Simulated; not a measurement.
A starting guess for Pt:

```yaml
crystal:
  lattice:
    - [0.00000, 2.88060, 2.88060]
    - [2.88060, 0.00000, 2.88060]
    - [2.88060, 2.88060, 0.00000]
  atoms:
    - { symbol: Pt, position: [0.00000, 0.00000, 0.00000] }
    - { symbol: Pt, position: [0.25000, 0.25000, 0.25000] }
```

**Question.** What pressure does plane-wave PAW PBE find here?

**Answer.** 0.8 GPa.

**Question.** Cell and atoms are relaxed under the start's symmetry. What changes?

**Answer.** The volume grows by 0.7 % and the energy changes by 0 meV/atom; space group Fd-3m. Structure at the end of this first relaxation, on a coarse k-mesh:
```yaml
crystal:
  lattice:
    - [0.00000, 2.88701, 2.88701]
    - [2.88701, 0.00000, 2.88701]
    - [2.88701, 2.88701, 0.00000]
  atoms:
    - { symbol: Pt, position: [0.00000, 0.00000, 0.00000] }
    - { symbol: Pt, position: [0.25000, 0.25000, 0.25000] }
```

The start of the workflow was typed in or built on a structure type; neither database checked (COD, Materials Project) lists it. It is not the phase usual at ambient conditions (space group No. 225). The PBE relaxation kept the symmetry of its start; its stability against distortions is not shown here. No spin polarisation was allowed. Scalar-relativistic: spin–orbit coupling is off unless named, which matters more the heavier the elements.

Potentials: the later of the program's two PAW sets.
